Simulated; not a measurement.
TiPbO3 (tetragonal-perovskite type, space group P4mm)

```
CELL_PARAMETERS angstrom
      3.86044     0.00000     0.00000
      0.00000     3.86044     0.00000
      0.00000     0.00000     4.26010
ATOMIC_POSITIONS crystal
  Ti 0.50000 0.50000 0.46587
  Pb 0.00000 0.00000 0.00599
  O  0.50000 0.50000 0.87936
  O  0.50000 0.00000 0.37739
  O  0.00000 0.50000 0.37739
```

The relaxed cell is deformed in two ways at once: its volume V is scaled, and at that volume it is stretched along z (the c axis of the conventional cell) so that c/a changes. Fractional atomic positions are held.

Computed with PBEsol (plane waves to 420 eV, PAW, scalar-relativistic). k mesh 9×9×8 (Γ-centred), Fermi-Dirac smearing 0.05 eV. Stress and pressure are positive under compression. Points where atoms come too close for the PAW data are left out (x in tables, blank in figures). As the atoms are clamped, bonds stretch with the cell, which overstates energies and stresses. Spin-orbit coupling is left out, though Pb is heavy. TiPbO3 is run without spin polarisation. TiPbO3 was relaxed with its symmetry unable to fall.

At one point of the scan the stress tensor (GPa) is:

```
    7.8      0.0      0.0
    0.0      7.8      0.0
    0.0      0.0      7.6
```

Which point is it?
A) V/V₀ = 0.960, (c/a)/(c/a)₀ = 1.000
B) V/V₀ = 1.000, (c/a)/(c/a)₀ = 1.040
C) V/V₀ = 0.980, (c/a)/(c/a)₀ = 1.040
D) V/V₀ = 0.980, (c/a)/(c/a)₀ = 1.000

A, V/V₀ = 0.960, (c/a)/(c/a)₀ = 1.000

(Under strain, the slope of the energy per volume gives the stress and its curvature an elastic modulus.)
